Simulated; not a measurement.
Q: Each is relaxed and computed with DFT-r²SCAN with PAW potentials. Which is the only one with a gap?
(A) TiB2, MoSi2 or CaC2 type
(B) Mg2TiO4, normal spinel (Ti on the tetrahedral sites)
(C) TiSi, Pnma (Ti on 4c, Si on 4c)
(D) TiAs, CsCl type

A: B, Mg2TiO4, spinel. Mg2TiO4: gap 5.00 eV; TiB2: metal; TiSi: metal; TiAs: metal. Constructed cells (a structure type filled with these elements, in neither database checked): Mg2TiO4, spinel (all Ti on tetrahedral and all Mg on octahedral sites, whereas real Mg2TiO4 is an inverse spinel, so the gap is not that of the real material); TiB2, MoSi2 or CaC2 type; TiAs, CsCl type. Not the usual ambient phase: TiB2, MoSi2 or CaC2 type. Standing as an ambient phase not checked: TiSi, Pnma (Ti on 4c, Si on 4c). Unstable at this level: TiAs, CsCl type. All cells were relaxed under the symmetry of their starts (and spin orders); stability against distortions was not tested throughout. Rows with no word on spin ran without spin polarisation. Spin–orbit coupling is left out wherever it is not named.

Potentials: the earlier of the program's two PAW sets.
